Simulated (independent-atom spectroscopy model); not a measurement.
Simulated for a thin foil from relativistic binary-encounter-Bethe cross sections with tabulated yields, Coster-Kronig feeding and branching; no absorption or detector response. Only a fixed set of main lines is modelled (Kα, Kβ; from Sc Lℓ, Lη, Lα, Lβ1-4,6,15, Lγ1-3; from Gd Mα and Mβ, which are rough), and Siegbahn partners within 80 eV are merged at their weighted mean. Lines under 0.5 % are left out. Conditions: 200 keV beam, spectrum up to 40 keV.

Question: Which composition gives this spectrum?

```csv
energy (keV),relative intensity
0.525,100.0
1.254,24.9
3.188,2.6
3.437,0.86
3.604,69.1
3.844,30.2
3.915,11.6
3.980,0.54
4.101,8.7
4.349,3.9
4.600,2.4
26.111,6.0
26.359,11.3
29.710,3.2
30.393,0.62
```

In this model the signal per atom, relative to the largest, is 0.482 for the peak at 0.525, 0.721 for the peak at 1.254, 1.00 for the peak at 3.604.

A. Mg₂Sb₂O₅
B. MgSb₂O₄
C. MgSb₂O₆
D. Mg₄Sb₂O₉

Answer: C. Assignments: 0.525 O Kα1,2, 1.254 Mg Kα1,2, 3.188 Sb Lℓ, 3.437 Sb Lη, 3.604 Sb Lα1,2, 3.844 Sb Lβ1, 3.915 Sb Lβ3,4, 3.980 Sb Lβ6, 4.101 Sb Lβ2,15, 4.349 Sb Lγ1, 4.600 Sb Lγ2,3, 26.111 Sb Kα2, 26.359 Sb Kα1, 29.710 Sb Kβ1,3, 30.393 Sb Kβ2. Intensity over signal per atom gives O 100.0/0.482 ≈ 210, Mg 24.9/0.721 ≈ 35, Sb 69.1/1.00 ≈ 69, in the ratio 6 : 1 : 2.
